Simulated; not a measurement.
GaN:
```yaml
crystal:
  lattice:
    - [2.94047, 0.00000, 0.00000]
    - [-1.47024, 2.54653, 0.00000]
    - [0.00000, 0.00000, 2.65452]
  atoms:
    - { symbol: Ga, position: [0.00000, 0.00000, 0.00000] }
    - { symbol: N, position: [0.66667, 0.33333, 0.50000] }
```

Relaxed with PBEsol. Special points in fractions of this cell's reciprocal vectors: Γ (0.000, 0.000, 0.000); M (0.500, 0.000, 0.000); K (0.333, 0.333, 0.000); A (0.000, 0.000, 0.500); L (0.500, 0.000, 0.500); H (0.333, 0.333, 0.500).

### Question
List the band energies nearest the Fermi level at these points for PBEsol with spin–orbit coupling in a plane-wave PAW code.

### Answer
In eV from the Fermi level; about four levels below and three above (degenerate sets whole), none deeper than 8.9 eV; points with the same levels are listed once.

| k | below | above |
|---|---|---|
| Γ | -0.95 -0.95 -0.93 -0.93 | 0.08 0.08 9.71 9.71 |
| M | -8.87 -8.87 -2.89 -2.89 | 0.14 0.14 2.60 2.60 |
| K | -8.01 -8.00 -6.46 -6.42 | 0.33 0.33 6.98 |
| A | -0.01 -0.01 | 0.01 0.01 5.61 5.61 |
| L | -1.21 -1.21 -0.64 -0.64 | 7.36 7.36 8.07 8.07 |
| H | -5.21 -5.21 -2.64 -2.62 | 0.19 0.19 1.04 |

Space group P-6m2. The cell is a constructed one: a structure type filled with these elements; neither database checked (COD, Materials Project) lists it. It is not the phase usual at ambient conditions (space group No. 186, 216). Symmetry was held in the PBEsol relaxation. At this level the phase is dynamically unstable (imaginary phonons).

Potentials: the earlier of the program's two PAW sets. The files were generated under PBE; for other functionals the program regenerates the frozen cores, and for LDA and PBEsol the local potential too.
